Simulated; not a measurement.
ScH₃: stable or not

It was reached by relaxing an invented guess, and it needn't be the stable form of this composition.

Theory: DFT PBE, scalar-relativistic, plane waves, PAW. The final run on the 4-atom cell used 420 eV, a Γ-centred 16×16×16 mesh, 0.10 eV smearing and no spin polarisation.

```yaml
crystal:
  lattice:
    - [0.00000, 2.37989, 2.37989]
    - [2.37989, 0.00000, 2.37989]
    - [2.37989, 2.37989, 0.00000]
  atoms:
    - { symbol: Sc, position: [0.00000, 0.00000, 0.00000] }
    - { symbol: H, position: [0.25000, 0.25000, 0.25000] }
    - { symbol: H, position: [0.50000, 0.50000, 0.50000] }
    - { symbol: H, position: [0.75000, 0.75000, 0.75000] }
```

Energies over the elements count from the elements' standard structures at the same level (H₂ as a molecule), with no fitted energy shifts.

**Question.** These tests were run: energy against the elements; phonons at Γ. What do they show?

**Answer.**

```tsv
test	result
energy against the elements	−0.43 eV/atom
phonons at Γ	imaginary modes down to 396i cm⁻¹
```

It fails one test: phonons at Γ. So it isn't even a local minimum.

With hydrogen, zero-point motion can shift formation energies by some tens of meV/atom. The run for the phonons used a 16×16×16 k mesh and Fermi–Dirac smearing of 0.15 eV.

Wall times, where recorded: PBE single point (2 runs, 4 atoms), 3.9 to 5.4 s each; PBE cell relaxation (3 runs, 4 atoms), 19 s to 2 min each; PBE phonon run, 96 s. They ran on one thread of Intel Xeon at 2.5 GHz (Skylake/Cascade Lake). This isn't a like-for-like benchmark. The hosts were shared, so the times are rough. The program was a development build.
